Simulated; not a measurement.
# Heat spreaders: bulk value against film value

A high bulk conductivity rests on phonons with long mean free paths, and thin layers cut exactly those.

The yardstick is GaAs. Boundaries 500 nm apart add a scattering rate |v|/L to each mode. Flux 1 GW/m² across the layer.

**Data**

Where the numbers come from: bulk κ: LDA, phonon Boltzmann equation with three-phonon and isotope scattering, 300 K, full solution, mean over directions; bulk κ by relaxation time, film κ, the median mean free path: LDA, phonon Boltzmann equation with three-phonon and isotope scattering, 300 K, relaxation-time approximation.

Working rules: share kept = film value/bulk value, both by relaxation time; drop = flux × thickness/κ, with film κ also a mean over directions (layered GaS conducts worse across its layers, so a film with its layers lying flat would show a larger drop); relative value = κ_film/κ_film,ref.

| crystal | bulk κ (W/(m·K)) | bulk κ, relaxation time (W/(m·K)) | κ at 500 nm (W/(m·K)) | median mean free path (nm) | share kept (%) | temperature drop (K) | film κ (relative) |
|---|---|---|---|---|---|---|---|
| GaAs (zinc blende), reference | 44 | 42 | 28 | 200 | 67 | 18 | 1.00 |
| ZnS (wurtzite) | 60 | 58 | 31 | 590 | 53 | 16 | 1.11 |
| diamond | 2300 | 1800 | 800 | 490 | 44 | 0.63 | 29 |
| GaS (P6₃/mmc) | 37 | 33 | 23 | 190 | 70 | 22 | 0.82 |
| TiO2 (rutile) | 3.8 | 2.8 | 2.7 | 1.4 | 96 | 190 | 0.096 |

Runs started from generated or typed cells of the structure named: GaAs; ZnS; diamond; GaS; TiO2. Of the phases: diamond is metastable against graphite at zero pressure. Dynamically unstable, with imaginary phonons beyond 50i cm⁻¹ at the level named: TiO2 (PBE); real rutile is stable, but its soft phonons make the conductivity hard to compute, and the LDA value here is well below measured ones. Spin–orbit coupling is left out unless named. LDA has no dispersion term, so the spacing of layers, chains or molecules in GaS can be off by several percent.

**Worked example**

Arithmetic for TiO2:

share kept: 100 × 2.7/2.8 = 96 %; temperature drop: 1 GW/m² × 500 nm/2.7 = 190 K; relative film κ: 2.7/28 = 0.096.

**Result**

Ranking by relative film κ, highest first: diamond (29 ± 5.2), ZnS (1.11 ± 0.20) ≈ GaAs (1.00 ± 0.18) ≈ GaS (0.82 ± 0.15), TiO2 (0.096 ± 0.017). The ± follows from allowances picked for this note (film κ 15 %, 10 % for the model), carried to first order and added in quadrature, each row's own inputs moving alone; ≈ joins neighbours closer than their two ± added in quadrature. On this figure 1 of 4 candidates do clearly better than the reference.

**Caveats**

Four-phonon, defect and interface scattering are left out, and supercells and meshes follow a common rule, not a convergence test for each crystal. Each row is the phase named, which need not be the stable one under ambient conditions. Rows were sampled with a lean to familiar crystals, related or not, whatever their agreement with measurement; tables with many equal figures were not kept. As a rule kept out of such tables: 4f compounds, open-shell compounds run without a Hubbard term, cells close to a higher symmetry, and runs set to a pressure or over 12 % in volume from the crystal's fullest run.
